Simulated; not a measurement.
**Varying the input for WI2O2**

All trials start from this input:

```yaml
crystal:
  lattice:
    - [-1.8742, 1.95245, 8.31415]
    - [1.8742, -1.95245, 8.31415]
    - [1.8742, 1.95245, -8.31415]
  atoms:
    - { symbol: W, position: [0.0, 0.0, 0.0] }
    - { symbol: I, position: [0.16072, 0.16072, 0.0] }
    - { symbol: I, position: [0.83928, 0.83928, 0.0] }
    - { symbol: O, position: [0.5, 0.0, 0.5] }
    - { symbol: O, position: [0.0, 0.5, 0.5] }
basis:
  ecutwfc: 420
kpoints:
  mp_grid: { grid: [6, 6, 6] }
hamiltonian:
  xc: pbe
scf:
  occupations: { method: gaussian, width: 0.1 }
output:
  forces: true
  stress: true
  eigenvalues: true
```

Command:

```bash
dft run input.yaml --threads 1 --pin off --max-ram 1331MiB --backend cpu --events-out ev --progress --plain --runs-dir out
```

The run converges in 9 SCF iterations on 46 irreducible k-points: pressure 1.93 GPa, largest force 0.399 eV/Å, no gap.

Settings here are deliberately varied, not converged. Each trial's input is given as a difference from the reference's; energies are extrapolated to zero smearing where there is one, and pressure is positive in compression.

Problem. Trial 1:

```diff
 basis:
-  ecutwfc: 420
+  ecutwfc: high
 hamiltonian:
-  xc: pbe
+  xc: blyp
 scf:
-  occupations: { method: gaussian, width: 0.1 }
+  occupations: { method: gaussian }
+  max_iter: 91
```

What happens?

Solution. The program refuses the input:

```text
Error: YAML parse error: error: line 13 column 12: expected `<number> [<unit>]`, got `high`
```

Next try, with these keys changed back:

```diff
 basis:
-  ecutwfc: high
+  ecutwfc: 420
```

The run converges in 9 SCF iterations on 46 irreducible k-points: pressure 5.44 GPa, largest force 0.671 eV/Å, no gap. Forces of BLYP on these PAW sets can be off by 10 %.

Problem. Trial 2:

```diff
 basis:
-  ecutwfc: 420
+  ecutwfc: 250
 kpoints:
-  mp_grid: { grid: [6, 6, 6] }
+  mp_grid: { grid: [4, 4, 4] }
 hamiltonian:
-  xc: pbe
+  xc: pw92
+  hubbard: { sites: [{ species: W, l: d, u_eff: 1.3 }] }
 scf:
+  max_iter: 2
```

What does the program give?

Solution. It warns that the cutoff lies under the recommended one, 420 eV for these potentials. The run stops unconverged after 2 SCF iterations:

```text
Error: did not converge after 2 iterations: dr2 = 8.49e-1 (threshold 1.00e-7), under the density mixer `msr1`, which `scf.mixing.algorithm: auto` chose by the deck's other keys (type `scf.mixing.algorithm: msr1` to keep it); raise `scf.max_iter`, which need not help a stalled SCF …
```

Next try, with these keys changed back:

```diff
 scf:
-  max_iter: 2
+  max_iter: 97
```

The run converges in 11 SCF iterations on 18 irreducible k-points: pressure -4.05 GPa (unreliable at so low a cutoff), largest force 0.199 eV/Å (unreliable too), no gap. It warns that the cutoff lies under the recommended one, 420 eV for these potentials; that the count of filled bands differs between k-points. Under a U the state reached may not be the lowest.

Problem. Trial 3:

```diff
 basis:
+  ecutrho_ratio: 12
 kpoints:
-  mp_grid: { grid: [6, 6, 6] }
+  mp_grid: { grid: [3, 3, 1] }
 hamiltonian:
-  xc: pbe
+  xc: blyp
 scf:
+  n_extra_bands: 2
```

What does the program give?

Solution. The run converges in 9 SCF iterations on 5 irreducible k-points: pressure 5.72 GPa, largest force 0.624 eV/Å, no gap. It warns that the mesh lowers the symmetry.

Problem. Trial 4:

```diff
 basis:
-  ecutwfc: 420
+  ecutwfc: "13 Ha"
 kpoints:
-  mp_grid: { grid: [6, 6, 6] }
+  mp_grid: { grid: [4, 4, 5] }
```

What does the program give?

Solution. The run converges in 8 SCF iterations on 42 irreducible k-points: energy 28.6 meV per atom above the reference, pressure 1.85 GPa, largest force 0.404 eV/Å, no gap. It warns that the cutoff lies under the recommended one, 420 eV for these potentials; that the mesh lowers the symmetry.

Problem. Trial 5:

```diff
 kpoints:
-  mp_grid: { grid: [6, 6, 6] }
+  mp_grid: { grid: [3, 7, 2] }
 scf:
+  convergence: { dr2_threshold: "1e-9 eV" }
```

What happens?

Solution. The run converges in 11 SCF iterations on 22 irreducible k-points: energy 4.82 meV per atom above the reference, pressure 1.98 GPa, largest force 0.330 eV/Å, no gap. It warns that the SCF threshold is loose for the stress; that the mesh lowers the symmetry.

Problem. Trial 6:

```diff
 kpoints:
-  mp_grid: { grid: [6, 6, 6] }
+  mp_grid: { grid: [2, 2, 2] }
 scf:
-  occupations: { method: gaussian, width: 0.1 }
+  occupations: { method: fermi_dirac, width: 0.038 }
+  mixing: { preconditioner: resta }
+  initial_density: { chi_scale: 0, normalization: atom }
+  max_iter: 63
```

What happens?

Solution. The run converges in 15 SCF iterations on 5 irreducible k-points: energy 201 meV per atom above the reference, pressure 3.45 GPa, largest force 0.219 eV/Å.

Time and hardware: 8 of the runs behind this (inputs of 5 atoms; 1 unconverged or failed) lasted 6.4 to 29 s of wall time each (median 12 s), on one thread (processor not recorded). Of these: PBE single point (4 runs), 6.4 to 29 s each; BLYP single point (2 runs), 9.4 to 26 s each. The times give a sense of scale, and aren't a controlled comparison. The program was a development build.
